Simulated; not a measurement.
## Is this Rb2Pd stable against decomposition?

Level of theory: DFT PBE, scalar-relativistic, plane waves, PAW. All cells share a 420 eV cutoff and Γ-centred k meshes spaced at most about 0.3 Å⁻¹ (about 0.25 or finer for metals, 2π included). No spin polarisation.

Energies over the elements count from the elements' standard structures at the same level, with no fitted energy shifts.

All energies are static (0 K, no zero-point motion).

The competitors are the elements and 1 reference phase of this chemical system (from databases or known types: Rb2Pd), relaxed at the same level; other known phases may be missing.

The candidate was reached from: random cell.

```cif
data_structure
_symmetry_space_group_name_H-M 'P4/mmm'
_symmetry_Int_Tables_number 123
_cell_length_a 4.1510
_cell_length_b 4.1510
_cell_length_c 9.0005
_cell_angle_alpha 90.000
_cell_angle_beta 90.000
_cell_angle_gamma 90.000
_cell_volume 155.09
loop_
_atom_site_label
_atom_site_type_symbol
_atom_site_symmetry_multiplicity
_atom_site_Wyckoff_symbol
_atom_site_fract_x
_atom_site_fract_y
_atom_site_fract_z
_atom_site_occupancy
Rb1 Rb 2 g 0.00000 0.00000 0.21051 1
Pd1 Pd 1 c 0.50000 0.50000 0.00000 1
```

Task: Into what would it decompose?

Result: Its formation energy is 0.208 eV/atom. The lowest competing mixture at this composition is this:

| phase | space group | source | share of atoms | ΔE_f (eV/atom) |
| --- | --- | --- | --- | --- |
| Rb | - | element | 0.6667 | -0.0019 |
| Pd | - | element | 0.3333 | -0.0003 |

The lowest database cells of Rb (-0.0019) and Pd (-0.0003) lie slightly below the reference, hence the non-zero entries.

The mixture lies at -0.001 eV/atom, and the candidate lies 0.21 eV/atom above it. The candidate matches no cell in the subsets of the Crystallography Open Database and the Materials Project at hand. A phase this far over the hull is unlikely to be made.
